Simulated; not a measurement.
RuCl3:
```
CELL_PARAMETERS angstrom
      5.89166     0.00000     0.00000
     -2.94583     5.10233     0.00000
      0.00000     0.00000    18.06045
ATOMIC_POSITIONS crystal
  Ru 0.56319 0.12637 0.16667
  Ru 0.87363 0.43681 0.50000
  Ru 0.56319 0.43681 0.83333
  Ru 0.23001 0.46002 0.16667
  Ru 0.53998 0.76999 0.50000
  Ru 0.23001 0.76999 0.83333
  Cl 0.54928 0.75614 0.75970
  Cl 0.24386 0.79314 0.09303
  Cl 0.20686 0.45072 0.42637
  Cl 0.24386 0.45072 0.90697
  Cl 0.20686 0.75614 0.57363
  Cl 0.54928 0.79314 0.24030
  Cl 0.89665 0.75617 0.90692
  Cl 0.24383 0.14048 0.24025
  Cl 0.85952 0.10335 0.57358
  Cl 0.24383 0.10335 0.75975
  Cl 0.85952 0.75617 0.42642
  Cl 0.89665 0.14048 0.09308
  Cl 0.54924 0.10351 0.90692
  Cl 0.89649 0.44573 0.24025
  Cl 0.55427 0.45076 0.57359
  Cl 0.89649 0.45076 0.75975
  Cl 0.55427 0.10351 0.42641
  Cl 0.54924 0.44573 0.09308
```
The run is spin-polarised; directions of the spins, atom by atom: ↑ ↑ ↑ ↑ ↑ ↑ 0 0 0 0 0 0 0 0 0 0 0 0 0 0 0 0 0 0.

Relaxed with PBEsol. Special points in fractions of this cell's reciprocal vectors: Γ (0.000, 0.000, 0.000); M (0.500, 0.000, 0.000); K (0.333, 0.333, 0.000); A (0.000, 0.000, 0.500); L (0.500, 0.000, 0.500); H (0.333, 0.333, 0.500); H2 (0.333, 0.333, -0.500).

Task: List the band energies nearest the Fermi level at these points for PBEsol in a plane-wave PAW code.

Result: In eV from the Fermi level; about four levels below and three above (degenerate sets whole), none deeper than 8.9 eV; points with the same levels are listed once.

| k | below | above |
|---|---|---|
| Γ ↑ | -0.45 -0.45 -0.42 -0.42 -0.42 | 1.73 1.75 1.75 |
| M ↑ | -0.39 -0.32 -0.31 -0.29 | 1.54 1.61 1.65 |
| K ↑ | -0.36 -0.34 -0.31 -0.30 | 1.62 1.70 1.70 |
| A ↑ | -0.45 -0.45 -0.45 -0.43 -0.43 -0.42 | 1.72 1.76 1.76 |
| L ↑ | -0.38 -0.33 -0.32 -0.28 | 1.55 1.60 1.62 |
| H ↑ | -0.36 -0.34 -0.31 -0.30 | 1.71 1.72 1.74 |
| Γ ↓ | -0.49 -0.35 -0.18 -0.18 | 0.06 0.07 0.07 |
| M ↓ | -0.34 -0.32 -0.25 -0.03 | 0.01 0.03 0.06 0.06 |
| K ↓ | -0.41 -0.41 -0.37 -0.31 -0.29 | 0.16 0.17 0.20 |
| A ↓ | -0.49 -0.28 -0.28 -0.14 | 0.06 0.07 0.07 |
| L ↓ | -0.36 -0.30 -0.26 -0.04 | 0.03 0.04 0.05 |
| H ↓ | -0.41 -0.41 -0.35 -0.34 -0.27 | 0.16 0.17 0.21 |

Space group P3_112. The workflow started from a Materials Project entry (that database holds measured and hypothetical structures alike); the Crystallography Open Database copy checked does not list it. COD files the formula under space group No. 59, 193. Its standing as an ambient phase is unchecked. Symmetry was held in the PBEsol relaxation; its stability against distortions is not shown here. Magnetic state: ferromagnetic. Two antiferromagnetic starts both fell back to this state, so no other order was compared and it is not a proven ground state. No Hubbard U is applied: the spin-down levels at the Fermi level make this a metal, whereas real layered RuCl3 (α-RuCl3) is a Mott insulator with antiferromagnetic zigzag order, in which spin–orbit coupling is essential. A crystal of weakly bound layers computed without a dispersion correction: the cell and the soft elastic constants depend strongly on that. Scalar-relativistic: spin–orbit coupling is off unless named, which matters more the heavier the elements.

Potentials: the earlier of the program's two PAW sets. The files were generated under PBE; for other functionals the program regenerates the frozen cores, and for LDA and PBEsol the local potential too.
